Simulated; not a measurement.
**Polymorphs and borrowed structures of LaBiO3**

LaBiO3 was placed in 4 structures, taken from a database of computed structures, borrowed from other compounds or built from prototypes, and relaxed with PBEsol and then r2SCAN+rVV10 in a PAW code, symmetry kept. Energies are static, from a final single point; gaps are the least over its mesh and special points. Computed values for non-magnetic cells; some structures come from databases, others from prototypes and may be hypothetical.

```csv
start,ends in,volume (Å³/atom),"energy, r2SCAN+rVV10 (meV/atom)","gap, r2SCAN+rVV10 (eV)",shaken (PBEsol)
BiSbTe3 type (No. 160),R3m,17.35,249,1.74,not tested
database cell R-3 (10 atoms),R-3,16.81,3,3.16,not tested
database cell R3c (10 atoms),R3c,16.59,0,3.68,not tested
SrTiO3 type (No. 140),I4/mcm,16.58,327,0.06,not tested
```
Energies count from the lowest cell; the last column tells what a randomly displaced small cell does when relaxed without symmetry, which tests only the distortions that fit it.

The two lowest cells, from database cell R3c (10 atoms) and database cell R-3 (10 atoms), differ by 3 meV an atom, too little for a functional to decide. Other structures, not tried here, could lie lower.

The cells in order of energy (the first three):
- database cell R3c (10 atoms): R3c, 16.59 Å³ an atom. La has 6 O at 2.38–2.51 Å; Bi has 6 O at 2.21–2.57 Å; O has 2 Bi at 2.21–2.57 Å and 2 La at 2.38–2.51 Å.
- database cell R-3 (10 atoms): R-3, 16.81 Å³ an atom. Around La lie 6 O at 2.37–2.50 Å; around Bi lie 6 O at 2.20–2.61 Å; around O lie 2 Bi at 2.20–2.61 Å and 2 La at 2.37–2.50 Å.
- BiSbTe3 type (No. 160): R3m, 17.35 Å³ an atom. Bi has 6 O at 2.29–2.66 Å; La has 6 O at 2.28–2.65 Å; O has 3 La at 2.65 Å and 3 Bi at 2.66 Å; O has 3 La at 2.28 Å; O has 3 Bi at 2.29 Å.

The lowest symmetric cell:
```xyz
10
Lattice="3.1588 1.8237 4.7992 -3.1588 1.8237 4.7992 0.0000 -3.6475 4.7992" Properties=species:S:1:pos:R:3 pbc="T T T"
La    0.0000    0.0000    3.9175
La    0.0000    0.0000   11.1164
Bi    0.0000    0.0000    0.0387
Bi    0.0000    0.0000    7.2376
O     2.3639   -0.3559    8.1920
O     0.7949    1.4679    5.7924
O     0.8738   -1.4224    5.7924
O    -0.8738    2.2251    8.1920
O    -1.4901   -1.8693    8.1920
O    -1.6687   -0.0455    5.7924
```

Spin-orbit coupling is left out; in compounds of Pb, Bi, Tl or Hg it can lower a gap by up to about 1 eV, split its edges or invert the bands.

Wall time of the runs with 5 to 10 atoms in the input: r2SCAN+rVV10 single point (4 runs), 17 to 51 s each; PBEsol relaxation (4 runs), 26 s to 1.8 min each; r2SCAN+rVV10 relaxation (4 runs), 57 s to 5.3 min each. They ran on 2 to 4 threads of Arm Neoverse V1 or Arm Neoverse V2. Launch command of the longest: `dft run input.yaml --threads 2 --pin off --max-ram 2211MiB --backend cpu --events-out ev --progress --plain --runs-dir out`. This isn't a like-for-like benchmark. The hosts were shared, so the times are rough. The program was a development build.
